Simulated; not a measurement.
Input file of a DFT run on PaGe with the program:

```yaml
crystal:
  lattice:
    - [3.5325051373, 0.0, 0.0]
    - [0.0, 3.5325051373, 0.0]
    - [0.0, 0.0, 3.5325051373]
  atoms:
    - { symbol: Pa, position: [0.0, 0.0, 0.0], spin: 0.5 }
    - { symbol: Ge, position: [0.5, 0.5, 0.5] }
basis:
  ecutwfc: 500
  ecutrho_ratio: 4
kpoints:
  mp_grid: { grid: [10, 10, 10] }
hamiltonian:
  xc: r2scan
scf:
  occupations: { method: gaussian, width: 0.05 }
output:
  forces: true
  stress: true
  eigenvalues: true
  populations: true
magnetization:
  spin_polarized: true
```

This is a trial structure made by placing the elements on a prototype's sites, so it needn't be the stable form.

Problem. Before reading the output: what should come out?

Solution. Pressure 0.1 GPa, gap on the mesh zero (metallic), site spin moments Pa 0.65 μB (r²SCAN, scalar-relativistic).

What the program printed, in part:

```
band count auto-derived: 23 (N_el = 27.0; filled up to band 14; 18 by the electrons, moments and atoms)
Pseudopotentials: kind: paw
Pseudopotential: Pa, paw, valence charge 13, recommended cutoff 500 eV (meta_gga), Pa.paw
Pseudopotential: Ge, paw, valence charge 14, recommended cutoff 500 eV (meta_gga), Ge.paw
Crystal: 2 atoms, lattice volume = 44.081 Å³
Basis set: ecut = 500 eV, 1141 PW (Γ), exchange–correlation on 108×108×108 points (64 copies of the dense FFT grid, shifted against one another)
Bands: 23, of which v1, the nominal top of the filled ones, is band 14 counted from 1 (13 counted from 0)
Symmetry: 48 space group operations
Space group: Pm-3m (ITA 221), of the structure as read, at distance tolerance 3.5e-5 Å
Magnetic group: BNS 221.92 (UNI 1594), of the structure as read, at distance tolerance 3.5e-5 Å
k-points: 56 of 1000
Initial density: superposition of atomic densities (chi_scale 0.1, normalization cell)
Starting moments: Σ|m| = 0.5 μB on 1 of 2 sites
Initial wavefunctions: pseudopotential atomic-orbital guess
Functional: x = r2scan, c = r2scan; τ floored in thin density (d = 2e-4 eV/Å³)
```

```
SCF iter   1: F=—  HF=-17961.334175 eV  |F-HF|=—  |Δ(HF+E_count)|=         —  Δρ=5.77e-2 (↑5.77e-2 ↓2.08e-2)  dr2=1.60e0  dr2_τ=2.09e-2  dr2_m=5.39e-1  M=0.394 μB ∫|m|=0.444 μB
Mixer restart at iter 1: flushing history
SCF iter   2: F=—  HF=-17961.325606 eV  |F-HF|=—  |Δ(HF+E_count)|=   8.57e-3  Δρ=3.84e-2 (↑3.84e-2 ↓1.27e-2)  dr2=9.54e-1  dr2_τ=3.91e-3  dr2_m=2.00e-1  M=0.356 μB ∫|m|=0.404 μB  κ⁻¹=1.0e0(r=1)
SCF iter   3: F=—  HF=-17961.062873 eV  |F-HF|=—  |Δ(HF+E_count)|=   2.63e-1  Δρ=8.07e-3 (↑5.76e-3 ↓8.07e-3)  dr2=1.19e-2  dr2_τ=9.69e-4  dr2_m=1.54e-2  M=0.313 μB ∫|m|=0.341 μB  κ⁻¹=2.9e-2(r=2)
SCF iter   4: F=—  HF=-17961.085595 eV  |F-HF|=—  |Δ(HF+E_count)|=   2.27e-2  Δρ=3.83e-3 (↑3.09e-3 ↓3.83e-3)  dr2=4.77e-3  dr2_τ=1.50e-4  dr2_m=2.47e-3  M=0.342 μB ∫|m|=0.364 μB  κ⁻¹=5.1e-3(r=3)
SCF iter   5: F=—  HF=-17961.101932 eV  |F-HF|=—  |Δ(HF+E_count)|=   1.63e-2  Δρ=1.52e-3 (↑1.52e-3 ↓1.52e-3)  dr2=1.73e-3  dr2_τ=1.59e-5  dr2_m=6.11e-5  M=0.383 μB ∫|m|=0.400 μB  κ⁻¹=1.4e-4(r=4)
SCF iter   6: F=—  HF=-17961.115745 eV  |F-HF|=—  |Δ(HF+E_count)|=   1.38e-2  Δρ=1.02e-3 (↑1.02e-3 ↓8.23e-4)  dr2=7.60e-4  dr2_τ=6.46e-6  dr2_m=6.15e-5  M=0.426 μB ∫|m|=0.446 μB  κ⁻¹=6.1e-5(r=5)
SCF iter   7: F=—  HF=-17961.124638 eV  |F-HF|=—  |Δ(HF+E_count)|=   8.89e-3  Δρ=7.29e-4 (↑7.29e-4 ↓5.32e-4)  dr2=3.51e-4  dr2_τ=4.78e-6  dr2_m=4.29e-5  M=0.465 μB ∫|m|=0.491 μB  κ⁻¹=2.1e-5(r=6)
SCF iter   8: F=—  HF=-17961.131696 eV  |F-HF|=—  |Δ(HF+E_count)|=   7.06e-3  Δρ=3.96e-4 (↑3.96e-4 ↓3.30e-4)  dr2=6.53e-5  dr2_τ=1.62e-6  dr2_m=2.73e-5  M=0.527 μB ∫|m|=0.566 μB  κ⁻¹=2.1e-6(r=7)
SCF iter   9: F=—  HF=-17961.133549 eV  |F-HF|=—  |Δ(HF+E_count)|=   1.85e-3  Δρ=4.32e-4 (↑4.32e-4 ↓4.07e-4)  dr2=1.33e-5  dr2_τ=2.80e-6  dr2_m=6.53e-5  M=0.576 μB ∫|m|=0.622 μB  κ⁻¹=1.1e-6(r=8)
...
SCF iter  32: F=—  HF=-17961.149290 eV  |F-HF|=—  |Δ(HF+E_count)|=   4.34e-7  Δρ=2.51e-6 (↑1.93e-6 ↓2.51e-6)  dr2=1.69e-9  dr2_τ=4.59e-11  dr2_m=1.45e-9  M=1.012 μB ∫|m|=1.086 μB  κ⁻¹=7.0e-6(r=8)
SCF iter  33: F=-17961.149290 eV  HF=-17961.149290 eV  |F-HF|=1.71e-8  |Δ(HF+E_count)|=   3.06e-8  Δρ=3.54e-6 (↑3.54e-6 ↓1.13e-6)  dr2=6.92e-9  dr2_τ=8.60e-11  dr2_m=1.44e-9  M=1.012 μB ∫|m|=1.086 μB  κ⁻¹=4.9e-7(r=8)
SCF iter  34: F=-17961.149290 eV  HF=-17961.149290 eV  |F-HF|=4.78e-9  |Δ(HF+E_count)|=   1.88e-8  Δρ=1.87e-6 (↑1.87e-6 ↓1.08e-6)  dr2=8.56e-10  dr2_τ=3.81e-11  dr2_m=7.29e-10  M=1.012 μB ∫|m|=1.086 μB  κ⁻¹=1.5e-7(r=8)
SCF iter  35: F=-17961.149290 eV  HF=-17961.149290 eV  |F-HF|=5.23e-9  |Δ(HF+E_count)|=   6.82e-9  Δρ=2.30e-6 (↑2.30e-6 ↓9.52e-7)  dr2=6.77e-9  dr2_τ=2.52e-11  dr2_m=1.97e-10  M=1.012 μB ∫|m|=1.086 μB
```

```
SCF 1 converged in 35 iterations: F = -17961.149290 eV  dr2 = 6.77e-9
SCF converged after 35 iterations
Magnetization: 1.0120 μB (14.0060 up, 12.9940 down)
Absolute magnetization: 1.0854 μB (∫|ρ↑−ρ↓|, with the PAW one-centre terms)
Per-site moments (μB) at R_I (Å): [(0.64921, 1.26194), (-0.02491, 1.26194)]
Free energy (F): -17961.149290 eV
E sigma→0 (E₀):  -17961.147678 eV
Entropy (-TS):   -0.003225 eV (-1.612 meV/atom)
Fermi energy:    16.105199 eV
--- Forces (eV/Å), atoms counted from 1 ---
  atom   1  Pa     0.00000000     0.00000000     0.00000000
  atom   2  Ge     0.00000000     0.00000000     0.00000000
--- Stress (GPa, compression-positive) ---
        0.129671       0.000000       0.000000
        0.000000       0.129671       0.000000
        0.000000       0.000000       0.129671
  P = ⅓ Tr σ = 0.1297 GPa (1.297 kbar)
--- Löwdin populations: 2 sites ---
  site symbol       q [e]    m [muB]
     0     Pa     13.1141     1.0794
     1     Ge     13.8551    -0.0669
```

Absolute energies hang on the potentials; compare differences alone.

For elements this heavy, spin–orbit coupling would shift levels and gaps; it isn't included here. The run wasn't fully tested for a lower electronic state. Site moments are of spin, integrated over atomic spheres.

Timing: of two timed runs behind this (inputs of 2 atoms), the shorter took 22 s of wall time and the longer 24 s, on 2 threads of Arm Neoverse V2. For example: r2SCAN single point, 22 s. Launch command: `dft run input.yaml --threads 2 --pin off --max-ram 3072MiB --backend cpu --events-out ev --progress --plain --runs-dir out`. The hosts were shared, and the program was a development build.
